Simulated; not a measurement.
An unnamed-code run. Input:

Unnamed-code input:
```yaml
crystal:
  lattice:
    - [2.3713413141, -4.9872657956, 0.0]
    - [2.3713413141, 4.9872657956, 0.0]
    - [0.0, 0.0, 4.7109417279]
  atoms:
    - { symbol: Li, position: [0.2427656601, 0.7572343399, 0.75] }
    - { symbol: Li, position: [0.7572343399, 0.2427656601, 0.25] }
    - { symbol: Li, position: [0.5893042222, 0.4106957778, 0.75] }
    - { symbol: Li, position: [0.4106957778, 0.5893042222, 0.25] }
    - { symbol: In, position: [0.912744066, 0.087255934, 0.75] }
    - { symbol: In, position: [0.087255934, 0.912744066, 0.25] }
kpoints:
  mp_grid: { grid: [10, 10, 9] }
hamiltonian:
  xc: r2scan
  pseudopotentials: { kind: paw }
scf:
  occupations: { method: gaussian, width: 0.1 }
relax:
  f_tol: 0.01
  max_steps: 60
  cell: { stress_tol: 0.015 }
output: { eigenvalues: true }
```

Output (shortened):

```
Relaxation: its limit of steps is 60 (relax.max_steps)
Pseudopotentials: kind: paw
Pseudopotential: Li, paw, valence charge 3
Pseudopotential: In, paw, valence charge 13
Functional definition: r2SCAN
Crystal: 6 atoms, lattice volume = 111.428 Å³
Basis set: ecut = 500 eV, 2807 PW (Γ), exchange–correlation on 180×180×144 points (64 copies of the dense FFT grid, shifted against one another)
Bands: 25, of which v1, the nominal top of the filled ones, is band 19 counted from 1 (18 counted from 0)
Symmetry: 8 space group operations
Space group: Cmcm (ITA 63), of the structure as read, at distance tolerance 4.8e-5 Å
k-points: 155 of 900
PAW frozen core: In, regenerated for the run's functional
Initial wavefunctions: pseudopotential atomic-orbital guess
Eigensolver: davidson
Functional: x = r2scan, c = r2scan; τ floored in thin density (d = 2e-4 eV/Å³)
all-band conjugate gradients solve this SCF's bands
SCF 1 converged in 7 iterations: F = -12046.302751 eV  dr2 = 8.49e-8
relax step   1: F+E_penalty+E_count = -12046.30275110 eV  Δ(F+E_penalty+E_count) = +0.000e0 eV  max|allowed force component| = 1.330e-2 eV/Å  Δτ_max = 0.0000 Å  P = +0.022 GPa  Ω = 111.428 Å³  (7 SCF iters, dr2 threshold 1.00e-7 eV, accepted)
density extrapolation: transplant  |δρ|_rms = 2.281e-2 e/Å³  SAD shift = 1.368e-2 e/Å³
Crystal: 6 atoms, lattice volume = 111.572 Å³
Basis set: ecut = 500 eV, 2815 PW (Γ), exchange–correlation on 180×180×144 points (64 copies of the dense FFT grid, shifted against one another)
Initial density: handed on by an earlier stage of this run
Initial wavefunctions: those handed on with the density
SCF 2 converged in 7 iterations: F = -12046.302702 eV  dr2 = 3.07e-9
relax step   2: F+E_penalty+E_count = -12046.30270164 eV  Δ(F+E_penalty+E_count) = +4.946e-5 eV  max|allowed force component| = 2.379e-2 eV/Å  Δτ_max = 0.0069 Å  P = +0.004 GPa  Ω = 111.572 Å³  energy of the carried Pulay correction = -8.006e-6 eV  (7 SCF …
density extrapolation: transplant  |δρ|_rms = 2.283e-2 e/Å³  SAD shift = 7.679e-3 e/Å³
Crystal: 6 atoms, lattice volume = 111.527 Å³
SCF 3 converged in 10 iterations: F = -12046.302817 eV  dr2 = 5.88e-13
relax step   3: F+E_penalty+E_count = -12046.30281728 eV  Δ(F+E_penalty+E_count) = -6.618e-5 eV  max|allowed force component| = 6.528e-4 eV/Å  Δτ_max = 0.0033 Å  P = +0.003 GPa  Ω = 111.527 Å³  energy of the carried Pulay correction = -5.473e-6 eV  (10 SCF iters, accepted)
Crystal: 6 atoms, lattice volume = 111.527 Å³
Initial wavefunctions: pseudopotential atomic-orbital guess (no wavefunctions were taken with the density)
SCF 4 converged in 5 iterations: F = -12046.302822 eV  dr2 = 2.58e-12
relax step   4: F+E_penalty+E_count = -12046.30282204 eV  Δ(F+E_penalty+E_count) = -4.753e-6 eV  max|allowed force component| = 6.537e-4 eV/Å  Δτ_max = 0.0000 Å  P = +0.003 GPa  Ω = 111.527 Å³  stress off target by 6.77e-3 GPa  SCF on the basis re-selected at …
SCF converged after 5 iterations
Stability not checked: this state was not tested for a lower state beside it, because too few of the mixer's solves of this state at the end of the SCF gave a …
Free energy (F): -12046.302822 eV
Harris-Foulkes:  -12046.302822 eV  (|F-HF|=3.64e-12)
Internal energy: -12046.294125 eV  (E = F + TS)
E sigma→0 (E₀):  -12046.298473 eV
Entropy (-TS):   -0.008697 eV (-1.450 meV/atom)
Fermi energy:    5.709756 eV
--- Per-component energies (eV) ---
  E_band       = -490.662282
  E_kinetic    = 573.355515
  E_local      = -3163.020326  (includes V_loc(G=0)·N_el)
  E_nonlocal   = 598.962247
  E_hartree    = 1220.258638
  E_xc         = -444.088149
  E_vxc        = -274.696584  (∫ρ·V_xc dr)
  E_paw        = -8453.112423  (= ΣΔE_a)
  E_vpaw       = -684.997924  (= ΣTr[D̂ρ^β])
  E_aug_tail   = -0.000386  (compensation charges beyond the density's cutoff)
  E_vtau       = 19.217957  (kinetic-family band-sum trace: ∫τ·v_τ [+ j·A + Jᵃ·Aᵃ] dr)
  E_ewald      = -2380.580332
  E_core_change = 1.931092  (= ΣΔE_core)
  E_smearing   = -0.008697  (= −TS)
  E_closure    = 0.000000  (closes the sum)
  Σ components = -12046.302822   (vs F -12046.302822, Δ=0.00e0)
--- Forces (eV/Å), atoms counted from 1 ---
  atom   1  Li     0.00000000     0.00014892     0.00000000
  atom   2  Li     0.00000000    -0.00014892     0.00000000
  atom   3  Li     0.00000000    -0.00033544     0.00000000
  atom   4  Li     0.00000000     0.00033544     0.00000000
  atom   5  In     0.00000000     0.00065375     0.00000000
  atom   6  In     0.00000000    -0.00065375     0.00000000
  max |Σ_I F_I| component: 0.00e0 eV/Å
--- Stress (GPa, compression-positive) ---
        0.006766       0.000000       0.000000
        0.000000      -0.004457       0.000000
        0.000000       0.000000       0.005622
  P = ⅓ Tr σ = 0.0026 GPa (0.026 kbar)
  The stress holds the Pulay correction. Without it, at fixed plane waves, as pw.x and ABINIT print it: P = -0.0062 GPa
  The stress includes an estimate of the error left by incomplete SCF convergence (largest component  0.0000 GPa …
--- Band table (eV; the first three rows and the last of 155) ---
  k-point 0: bands = ["-42.2775", "-42.2678", "-42.0091", "-42.0049", "-9.2825", "-9.1450", "-9.1297", "-9.0608", "-9.0167", "-8.9343", "-8.8676", "-8.8406", "-8.8079", "-8.7120", "-2.2095", "3.0209", "4.2912", "4.6900", "5.7385", "6.6893", "7.7283", …
  k-point 1: bands = ["-42.2772", "-42.2681", "-42.0090", "-42.0050", "-9.2853", "-9.1466", "-9.1084", "-9.0659", "-9.0224", "-8.9255", "-8.8659", "-8.8397", "-8.8294", "-8.7054", "-2.1249", "2.5871", "4.4182", "4.7459", "5.8353", "6.7681", "8.1884", …
  k-point 2: bands = ["-42.2763", "-42.2689", "-42.0087", "-42.0054", "-9.2838", "-9.1536", "-9.0758", "-9.0600", "-9.0371", "-8.9052", "-8.8735", "-8.8583", "-8.8387", "-8.7030", "-1.8712", "1.7024", "4.6646", "4.9053", "6.1206", "6.9956", "8.0073", …
  k-point 154: bands = ["-42.2732", "-42.2717", "-42.0075", "-42.0068", "-9.2349", "-9.2021", "-9.0659", "-9.0576", "-8.9699", "-8.9445", "-8.8731", "-8.8609", "-8.8028", "-8.7623", "-0.2869", "0.3043", "2.6541", "3.0944", "5.9570", "6.8033", "8.6602", …
  band table: 25 of 25 bands, residual norms ≤ 1.0e-3 eV
--- Relaxed structure (3 steps of the walk, 2 accepted, 1 SCFs on fresh bases) ---
  F+E_penalty+E_count = -12046.30282204 eV   max|allowed force component| = 6.537e-4 eV/Å   (the final SCF, on the basis selected at the relaxed cell)
to start a new deck from the relaxed geometry:
  cell:  # Å, volume = 111.5267 Å³
    - [2.3724163220320054, -4.987657061226667, 0.0]
    - [2.3724163220320054, 4.987657061226667, 0.0]
    - [0.0, 0.0, 4.712610210235523]
  atoms:
    - { symbol: Li, position: [0.24257902758838368, 0.7574209724116163, 0.75] }
    - { symbol: Li, position: [0.7574209724116163, 0.24257902758838368, 0.25] }
    - { symbol: Li, position: [0.5896361797491306, 0.4103638202508694, 0.75] }
    - { symbol: Li, position: [0.4103638202508694, 0.5896361797491306, 0.25] }
    - { symbol: In, position: [0.9130190473617397, 0.08698095263826039, 0.75] }
    - { symbol: In, position: [0.08698095263826039, 0.9130190473617397, 0.25] }
```

Cost: roughly 5 core-minutes on shared cores.

The workflow started from a Materials Project entry (that database holds measured and hypothetical structures alike); the Crystallography Open Database copy checked does not list it. With Li and In taken as one species the atoms lie close to the sites of a body-centred cubic lattice (Im-3m), so the cell is an ordered, slightly distorted superstructure of that lattice. Its standing as an ambient phase is unchecked. Symmetry was held in the r²SCAN relaxation; its stability against distortions is not shown here. Spin–orbit coupling is left out wherever it is not named.

Potentials: the later of the program's two PAW sets.

The unnamed code is a plane-wave DFT program.
